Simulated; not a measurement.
EuInPt₄:
```yaml
crystal:
  lattice:
    - [0.00000, 3.82011, 3.82011]
    - [3.82011, 0.00000, 3.82011]
    - [3.82011, 3.82011, 0.00000]
  atoms:
    - { symbol: Eu, position: [0.50000, 0.50000, 0.50000] }
    - { symbol: In, position: [0.75000, 0.75000, 0.75000] }
    - { symbol: Pt, position: [0.12444, 0.12444, 0.62669] }
    - { symbol: Pt, position: [0.12444, 0.62669, 0.12444] }
    - { symbol: Pt, position: [0.62669, 0.12444, 0.12444] }
    - { symbol: Pt, position: [0.12444, 0.12444, 0.12444] }
```

Relaxed with r²SCAN. The run started spin-polarised and ended ferromagnetic. Special points in fractions of this cell's reciprocal vectors: Γ (0.000, 0.000, 0.000); X (0.500, 0.000, 0.500); U (0.625, 0.250, 0.625); K (0.375, 0.375, 0.750); L (0.500, 0.500, 0.500); W (0.500, 0.250, 0.750).

### Question
List the band energies nearest the Fermi level at these points for r²SCAN (plane waves, PAW).

### Answer
In eV from the Fermi level; about four levels below and three above (degenerate sets whole), none deeper than 8.9 eV; points with the same levels are listed once.

```csv
k,below,above
Γ ↑,-0.59 -0.59 -0.59 -0.32 -0.32 -0.32,0.07 0.07 0.07
X ↑,-0.26 -0.25 -0.25 -0.20,1.28 1.84 1.84
U ↑,-0.26 -0.26 -0.24 -0.23 -0.22,0.32 1.73 2.68
L ↑,-0.26 -0.25 -0.21 -0.21,0.35 0.83 0.98 0.98
W ↑,-0.26 -0.23 -0.21 -0.21,0.02 1.66 2.86
Γ ↓,-0.42 -0.09 -0.09 -0.09,0.79 0.79 0.79
X ↓,-1.62 -1.62 -1.56 -1.47 -1.25,1.50 1.92 1.92
U ↓,-1.81 -1.40 -1.02 -0.89,0.35 1.83 3.08
L ↓,-1.75 -1.75 -1.43 -1.43 -0.34,0.78 1.06 1.06
W ↓,-1.04 -0.97 -0.84 -0.02,1.93 2.96 3.54
```

Space group F-43m. The first step of the workflow began from a Materials Project structure, measured or hypothetical; the Crystallography Open Database copy checked does not list it. With Eu and In taken as one species the cell has the higher symmetry Fd-3m, so it may be an ordered model of a mixed-site phase. Its standing as an ambient phase is unchecked. The r²SCAN relaxation kept the symmetry of its start; whether a distortion lowers the energy is not shown. Spin order of the final state: ferromagnetic, the only order run, not a proven ground state. Caveat: open 4f shells can settle in a state that is not the lowest. Other orbital occupations within this spin state were not tried. No Hubbard U is applied. Spin–orbit coupling is left out wherever it is not named.

Potentials: the later of the program's two PAW sets.
